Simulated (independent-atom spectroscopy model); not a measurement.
# Angle-resolved photoemission from 1.6 nm La on GaN

Simulated: angle-resolved photoelectron peak ratio of a uniform film on a substrate, with effective attenuation lengths from TPP-2M inelastic mean free paths (nominal band gaps) corrected for elastic scattering by the single-scattering albedo, Dirac-Hartree-Slater cross sections, magic-angle geometry in the dipole approximation. Angles are from the surface normal. Film La (5.86 g/cm³) on GaN (6.15 g/cm³), photon energy 1486.7 eV, peaks La 3d5/2 (film) and Ga 2p3/2 (substrate).

Attenuation lengths: 1.20 nm for the film peak in the film, 0.801 nm for the substrate peak in the film and 0.707 nm in the substrate.

The ratio is R = R∞·[1 − exp(−d/(L_f cos θ))]/exp(−d/(L_s cos θ)), with L_f and L_s the first two lengths and R∞ = 1.253 the ratio of the bulk signals, which holds the third.

```csv
emission angle (°),film/substrate ratio
0,6.82
10,7.08
20,7.98
30,9.91
40,14.1
45,18.0
50,24.6
55,36.9
```
